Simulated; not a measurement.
Consider the following.

AlN:
```cif
data_Al4N4
_chemical_formula_sum 'Al4 N4'
_space_group_name_H-M_alt 'P63mc'
_space_group_IT_number 186
_space_group_name_Hall 'P 6c -2c'
_cell_length_a 3.07831
_cell_length_b 3.07831
_cell_length_c 9.96808
_cell_angle_alpha 90.000
_cell_angle_beta 90.000
_cell_angle_gamma 120.000
loop_
_atom_site_label
_atom_site_type_symbol
_atom_site_symmetry_multiplicity
_atom_site_Wyckoff_symbol
_atom_site_fract_x
_atom_site_fract_y
_atom_site_fract_z
_atom_site_occupancy
Al1 Al 2 a 0.00000 0.00000 0.00145 1
Al2 Al 2 b 0.33333 0.66667 0.25036 1
N1 N 2 a 0.00000 0.00000 0.31192 1
N2 N 2 b 0.33333 0.66667 0.06190 1
```

This is the LDA-relaxed structure.

Q: All from LDA (plane waves, PAW), unless another level is named. Estimate the Born charges (a third of the trace).

A: Al +2.53 to +2.59, N -2.56 e.

Q: Give the static dielectric constant ε0 (ions relaxed, cell fixed).

A: 8.22 (xx = yy), 8.90 (zz).

Q: Next, the electronic dielectric constant ε∞ (DFPT)?

A: 4.48 (xx = yy), 4.60 (zz).

Q: Next, the largest static χ(2) component?

A: 5.0 pm/V.

Space group P6_3mc. The cell is a constructed one: a structure type filled with these elements. Its sites differ from those of the usual phase in this space group: another stacking or structure type. Symmetry was held in the LDA relaxation; phonons on a q-mesh show no instability.

Potentials: the later of the program's two PAW sets.
